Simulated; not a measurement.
LaAlO$_{3}$:
```xyz
5
Lattice="3.7381 0.0000 0.0000 0.0000 3.7381 0.0000 0.0000 0.0000 3.7381" Properties=species:S:1:pos:R:3 pbc="T T T"
La     1.8691     1.8691     1.8691
Al     0.0000     0.0000     0.0000
O      0.0000     1.8691     0.0000
O      1.8691     0.0000     0.0000
O      0.0000     0.0000     1.8691
```

Cartesian axes are those of the cell as given.

**Question.** Give the high-frequency dielectric tensor and the Born effective charge tensors of the independent atoms from DFPT, LDA in a plane-wave PAW code.

**Answer.** 
ε∞:
```
4.82  0.00  0.00
0.00  4.82  0.00
0.00  0.00  4.82
```
Z* of atom 1 (La), rows: field, columns: displacement, in e:
```
4.47  0.00  0.00
0.00  4.47  0.00
0.00  0.00  4.47
```
Z* of atom 2 (Al), rows: field, columns: displacement, in e:
```
2.90  0.00  0.00
0.00  2.90  0.00
0.00  0.00  2.90
```
Z* of atom 3 (O), rows: field, columns: displacement, in e:
```
-2.49   0.00   0.00
 0.00  -2.39   0.00
 0.00   0.00  -2.49
```

Space group Pm-3m (cubic perovskite). This is a known high-temperature phase of the composition, computed here at zero pressure and temperature. The cell was relaxed with LDA under the symmetry of its start. At this level the phase is dynamically unstable (imaginary phonons). Spin–orbit coupling is left out wherever it is not named.

Potentials: the earlier of the program's two PAW sets. The files were generated under PBE; for other functionals the program regenerates the frozen cores, and for LDA and PBEsol the local potential too.
